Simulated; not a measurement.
This cell of FeBiO₃ (space group P4mm) is off equilibrium:

```xyz
5
Lattice="3.8850 0.0000 0.0000 0.0000 3.8850 0.0000 0.0000 0.0000 5.0435" Properties=species:S:1:pos:R:3 pbc="T T T"
Fe     0.0000     0.0000     2.4195
Bi     1.9425     1.9425     0.3956
O      0.0000     0.0000     4.2028
O      1.9425     0.0000     1.6405
O      0.0000     1.9425     1.6405
```

These are PBEsol (plane waves to 420 eV, PAW, scalar-relativistic) values and carry that method's errors. k mesh 13×13×10 (Γ-centred), Fermi-Dirac smearing 0.05 eV. Energies are smeared free energies. Compression counts positive. The magnetic moment jumps within the scan, so the points may not all belong to one state, and nothing is fitted. FeBiO3 is run spin-polarised and with no Hubbard U. FeBiO3 was relaxed with its symmetry unable to fall. Relaxed FeBiO3 ends ferromagnetic. Spin-orbit coupling is left out, though Bi is heavy. This structure of FeBiO3 comes from the Materials Project and wasn't matched to a measured cell, so whether it has been observed is unchecked; the measured ambient cells at hand have space group No. 161. Other magnetic orders were not checked, so this need not be the ground state.

**Question.** What is the stress tensor (GPa)?

**Answer.** 
```
  -10.9      0.0      0.0
    0.0    -10.9      0.0
    0.0      0.0     -6.3
```
The pressure, a third of the trace, is -9.4 GPa.

**Question.** It is the relaxed cell scaled evenly to V/V₀ = 1.160, atoms relaxed where free. What is its energy relative to the relaxed cell?

**Answer.** 70 meV/atom.

(Under strain, the slope of the energy per volume gives the stress and its curvature an elastic modulus.)
